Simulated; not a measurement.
A starting guess for Zr:

```yaml
crystal:
  lattice:
    - [3.23000, 0.00000, 0.00000]
    - [-1.61500, 2.79726, 0.00000]
    - [0.00000, 0.00000, 5.14539]
  atoms:
    - { symbol: Zr, position: [0.33333, 0.66667, 0.75000] }
    - { symbol: Zr, position: [0.66667, 0.33333, 0.25000] }
```

What pressure does PBEsol (plane waves, PAW) find here?

-3.1 GPa.

Cell and atoms are relaxed under the start's symmetry. What changes?

The volume shrinks by 3.3 % and the energy changes by -8 meV/atom; space group P6_3/mmc. Structure at the end of this first relaxation, on a coarse k-mesh:
```yaml
crystal:
  lattice:
    - [3.18287, 0.00000, 0.00000]
    - [-1.59144, 2.75645, 0.00000]
    - [0.00000, 0.00000, 5.12180]
  atoms:
    - { symbol: Zr, position: [0.33333, 0.66667, 0.75000] }
    - { symbol: Zr, position: [0.66667, 0.33333, 0.25000] }
```

Symmetry was held in the PBEsol relaxation. The run is not spin-polarised.

Potentials: the later of the program's two PAW sets.
